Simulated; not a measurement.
Energy ranking of MgTi3N structures

Theory: DFT PBE, scalar-relativistic, plane waves, PAW. All cells share a 420 eV cutoff and Γ-centred k meshes spaced at most about 0.3 Å⁻¹ (about 0.25 or finer for metals, 2π included). Spin is collinear in cells that carry moments; the others ran without spin or lost their moments.

Formation energies are uncorrected and refer to the elements' standard structures at the same level (N₂ as a molecule).

Temperature and zero-point effects are left out. The comparison covers the computed candidates alone. Another magnetic order may lie lower.

Invented guesses were relaxed alike, and ends that match in structure, energy and magnetic state were merged. ΔE counts from the first row. Coordination counts Mg or Ti atoms around N (for each partner element, those within 1.25 times its shortest distance or 1.15 times the sum of covalent radii, where it is the nearest in units of that sum or under 1.3; the shortest distance is added where it is long for a bond). The ends were matched against large subsets of the Crystallography Open Database and the Materials Project, so a missing match doesn't prove that a structure is unreported.

```csv
#,reached from,type and space group,atoms,Å³/atom,coordination,ΔE (meV/atom),gap on mesh (eV),moments,in databases,checks
1,random cell,"antiperovskite, Pm-3m (No. 221)",5,14.7,N 6,0,0.00,none,no match,no imaginary mode on a 2×2×2 q mesh
2,random cell,P4/mmm (No. 123),5,20.1,N 4 from 3.1 Å,2541,0.00,none,no match,-
3,"LaCuO3 type (P4/mmm), changed on relaxing","antiperovskite, Pm-3m (No. 221)",5,20.9,N 12 from 3.3 Å,2933,0.00,"opposed, unequal moments (Ti +0.5, N -0.5 μB)",no match,-
```

The lowest: Space group Pm-3m (No. 221), cubic, a = 4.193 Å. Mg has 12 Ti at 2.96 Å; Ti has 2 N at 2.10 Å, 4 Mg at 2.96 Å and 8 Ti at 2.96 Å; N is surrounded by 6 Ti at 2.10 Å. Its energy over the elements is −0.71 eV/atom. A negative formation energy is needed for stability but isn't enough: competing phases decide. An observed structure of this formula, if there is one, may be missing.

```cif
data_structure
_symmetry_space_group_name_H-M 'P 1'
_symmetry_Int_Tables_number 1
_cell_length_a 4.1925
_cell_length_b 4.1925
_cell_length_c 4.1925
_cell_angle_alpha 90.000
_cell_angle_beta 90.000
_cell_angle_gamma 90.000
_cell_volume 73.69
loop_
_atom_site_label
_atom_site_type_symbol
_atom_site_fract_x
_atom_site_fract_y
_atom_site_fract_z
_atom_site_occupancy
Mg1 Mg 0.50000 0.50000 0.50000 1
Ti1 Ti 0.50000 0.00000 0.00000 1
Ti2 Ti 0.00000 0.50000 0.00000 1
Ti3 Ti 0.00000 0.00000 0.50000 1
N1 N 0.00000 0.00000 0.00000 1
```

The second: Space group P4/mmm (No. 123), tetragonal, a = 4.401 Å, c = 5.179 Å. Around Mg lie 2 Ti at 2.59 Å, 4 N at 3.11 Å and 8 Ti at 3.40 Å; around Ti on a site of symmetry mmm lie 2 Ti at 2.20 Å, 4 Ti at 3.11 Å, 4 Mg at 3.40 Å and 4 N at 3.40 Å; around Ti on a site of symmetry 4/mmm lie 4 Ti at 2.20 Å and 2 Mg at 2.59 Å; N is surrounded by 4 Mg at 3.11 Å and 8 Ti at 3.40 Å (long contacts). Counting Mg or Ti atoms around N, the first has N 6 and the second has N 4 from 3.1 Å. Cells relaxed within their symmetry can be saddle points.

```xyz
5
Lattice="4.4014 0.0000 0.0000 0.0000 4.4014 0.0000 0.0000 0.0000 5.1792" Properties=species:S:1:pos:R:3 pbc="T T T"
Mg    0.0000    0.0000    0.0000
Ti    2.2007    0.0000    2.5896
Ti    0.0000    2.2007    2.5896
Ti    0.0000    0.0000    2.5896
N     2.2007    2.2007    0.0000
```

Some types were kept out of the candidates beforehand, so the set may lack a known form.
